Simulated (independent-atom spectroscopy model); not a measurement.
Photoelectron survey of ZrMnSi

Material: ZrMnSi, density 5.905 g/cm³ (from a DFT-relaxed cell). Simulated without chemical shifts from Dirac-Slater cross sections, dipole angular factors and TPP-2M paths; analyser transmission is flat. The TPP-2M gap parameter is set to 0, which shortens the paths if the solid is an insulator. Listed are full shells bound by more than 14 eV, with kinetic energy above 150 eV and area above 1 % of the strongest (a doublet is listed only if both partners pass the cuts on binding and kinetic energy, and then whole if its stronger partner passes 1 %); Auger lines and the 2s levels of N, O and F are left out, and shallow levels are bands in real solids.

Conditions: photon energy 1486.7 eV, 60° between source and analyser.

Peaks as binding energy (eV) (assignment, relative intensity): 27.1 (Zr 4p3/2, 11.8), 28.5 (Zr 4p1/2, 6.1), 47.2 (Mn 3p, 23.7), 50.6 (Zr 4s, 6.3), 82.3 (Mn 3s, 11.4), 99.2 (Si 2p3/2, 8.6), 99.8 (Si 2p1/2, 4.4), 149.7 (Si 2s, 15.7), 178.8 (Zr 3d5/2, 63.0), 181.1 (Zr 3d3/2, 43.4), 329.8 (Zr 3p3/2, 73.8), 343.5 (Zr 3p1/2, 37.5), 430.3 (Zr 3s, 29.1), 638.7 (Mn 2p3/2, 100.0), 649.9 (Mn 2p1/2, 51.2), 769.1 (Mn 2s, 43.8).
